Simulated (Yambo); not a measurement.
Yambo run on a free-standing MoS₂ monolayer (symmetry P-6m2, slab cell 16.1 Å high). The wavefunctions are norm-conserving PBE (Quantum ESPRESSO, 80 Ry, without SOC) ones on a 6×6×1 mesh (13 occupied bands); a = 3.154 Å, b = 3.154 Å, c = 16.100 Å, α = 90.00°, β = 90.00°, γ = 120.00°.

Yambo input:

```
rim_cut
gw0
dyson
el_el_corr
HF_and_locXC
ppa
em1d
rim_w
RandQpts= 1000000
RandGvec= 2 Ry
CUTGeo= "slab z"
EXXRLvcs= 80 Ry
VXCRLvcs= 320 Ry
Chimod= "HARTREE"
% BndsRnXp
 2 | 94 |
%
NGsBlkXp= 6 Ry
% LongDrXp
 1.0 | 1.0 | 0.0 |
%
RandGvecW= 1000 mRy
PPAPntXp= 27.2114 eV
% GbndRnge
 1 | 94 |
%
GTermKind= "none"
DysSolver= "n"
ExtendOut
% QPkrange
 7 | 7 | 13 | 14 |
%
```

k points by index: 7 = K.

The o-*.qp file then holds:

```
#    K-point    Band    Eo [eV]    E [eV]    E-Eo [eV]    Vxc [eV]    Vnlxc [eV]    Sc|Eo [eV]    Sc|E [eV]    dSc/dw|Eo [eV]    Re(Z)    Im(Z)
#
    7    13    0.000000    0.260899    0.260899    -16.34414    -16.85728    0.865940    0.774034    -9.591427    0.739370    -0.003162
    7    14    1.777819    2.889056    1.111237    -17.63101    -13.43857    -2.681534    -3.081209    -9.784166    0.735517    -0.003275
```
(The two width columns are left out.) Convergence of these settings isn't established.

Geometry relaxed with PBE+D3(BJ).
